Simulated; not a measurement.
AgI:
```
AgI
1.0
    4.65065     0.00000     0.00000
   -2.32532     4.02758     0.00000
    0.00000     0.00000     7.59731
I Ag
2 2
Direct
  0.33333   0.66667   0.00255
  0.66667   0.33333   0.50255
  0.33333   0.66667   0.62745
  0.66667   0.33333   0.12745
```

r²SCAN in a plane-wave PAW code gives a gap of 1.86 eV without spin–orbit coupling, maximum at Γ, minimum at Γ.

**Question.** What happens when spin–orbit coupling is switched on?

**Answer.** The gap decreases by 0.22 eV, to 1.64 eV; maximum at Γ, minimum at Γ.

**Question.** Give the electron effective mass with spin–orbit coupling.

**Answer.** 0.19, 0.20, 0.20 mₑ (principal values).

**Question.** Give the hole effective mass with spin–orbit coupling.

**Answer.** 0.33, 0.33, 1.4 mₑ (principal values).

Space group P6_3mc (wurtzite). The r²SCAN relaxation kept the symmetry of its start; of distortions, only those at the zone centre were tested. The run is not spin-polarised.

Potentials: the later of the program's two PAW sets.
